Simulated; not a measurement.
**fluorite-structured PaBr2**

Computed with an electronic-structure code (plane waves, PAW, 420 eV cutoff): PBE+U (U_eff = 3 eV on Pa 5f), scalar-relativistic, collinear spin, Γ-centred 8×8×8 mesh, 0.05 eV Gaussian smearing. The datasets are the program's generated set soft_2.

```
Pa Br
1.0
     0.00000    3.66485    3.66485
     3.66485    0.00000    3.66485
     3.66485    3.66485    0.00000
Pa Br
1 2
Direct
  0.00000 0.00000 0.00000
  0.25000 0.25000 0.25000
  0.75000 0.75000 0.75000
```

The start was a prototype's sites filled with these elements, not a measured cell.

Magnetic state: ferromagnetic, site spin moments Pa 2.15 μB.

The geometry was relaxed with PBE+U and stays fixed; the gap of the first row includes a band path, the others are on their meshes. A negative pressure means that the level wants a smaller cell.

```tsv
level	k-mesh	gap (eV)	P (GPa)	largest spin moment (μB)	f electrons (Löwdin)
PBE+U (U_eff = 3 eV on Pa 5f)	8×8×8	metal	0.0	2.15	2.15
```

(1) Give the gap, the largest spin moment and the pressure for PBE+U (U_eff = 3 eV on Pa 5f) with spin–orbit coupling, moments started along [001] (8×8×8).

(2) What do the gap, the largest spin moment and the pressure become under PBE+U (U_eff = 7 eV on Pa 5f) (8×8×8)?

(3) And under PBE+U (U_eff = 6 eV on Pa 5f) (8×8×8): gap, the largest spin moment, pressure?

(4) And under PBE+U (U_eff = 1 eV on Pa 5f) (8×8×8): gap, the largest spin moment, pressure?

Answers:

(1) Gap zero (metallic), pressure 0.1 GPa, largest spin moment 1.26 μB. On the Pa 5f shell the spin moment is 1.39 μB and the orbital moment 2.19 μB, opposed to it, 0.80 μB net (projected on atomic orbitals, along the moments' axis).

(2) Gap zero (metallic), pressure 1.2 GPa, largest spin moment 2.17 μB.

(3) Gap zero (metallic), pressure 1.0 GPa, largest spin moment 2.17 μB.

(4) Gap zero (metallic), pressure -1.1 GPa, largest spin moment 2.13 μB.

**Reading the ladder.**

To first order a pressure P at this geometry moves the equilibrium volume by ΔV/V ≈ P/B0, with B0 = 38 GPa from PBE+U's equation of state: PBE+U (U_eff = 6 eV on Pa 5f) 0.98/37.9 = +2.6 %, about 33.7 Å³/atom; PBE+U (U_eff = 1 eV on Pa 5f) −1.08/37.9 = −2.9 %, about 31.9 Å³/atom; PBE+U (U_eff = 7 eV on Pa 5f) 1.24/37.9 = +3.3 %, about 33.9 Å³/atom; PBE+U (U_eff = 3 eV on Pa 5f) with spin–orbit coupling 0.15/37.9 = +0.4 %, about 32.9 Å³/atom (from 32.82). These are estimates, not relaxations.

From U = 1 to 7 eV on Pa the pressure goes from -1.1 to 1.2 GPa, the crystal stays metallic, and the largest spin moment goes from 2.13 to 2.17 μB. A larger U localises the open shell and takes it out of the bonding, so the cell wants to grow.

Site moments are integrated over atomic spheres, and over Gaussian weights of 0.5 Å with spin–orbit coupling, which catches less, so rows with and without it don't compare exactly; the coupling itself also lowers spin moments.

Outside insulating oxides and halides a U of this size tends to overlocalise the f electrons and swell the cell by several per cent or more; the magnetism that it makes in a metal isn't a prediction either.

With a Hubbard U or exact exchange the result depends on the state in which the open shell ends, and a lower one can't be excluded.

Pressures are a third of the stress tensor's trace.

Cost: 12 of the runs behind this (inputs of 3 atoms) took 14 to 79 s of wall time each (median 19 s), on 2 threads of Intel Xeon Platinum 8259CL (Skylake/Cascade Lake). Among them: PBE+U single point (10 runs), 14 to 21 s each; PBE+U single point with spin-orbit coupling, 79 s. Launch command: `dft run input.yaml --threads 2 --pin off --max-ram 3072MiB --backend cpu --events-out ev --progress --plain --runs-dir out`. Each time covers all that its run computed. The hosts were shared with other jobs. The program was a development build.
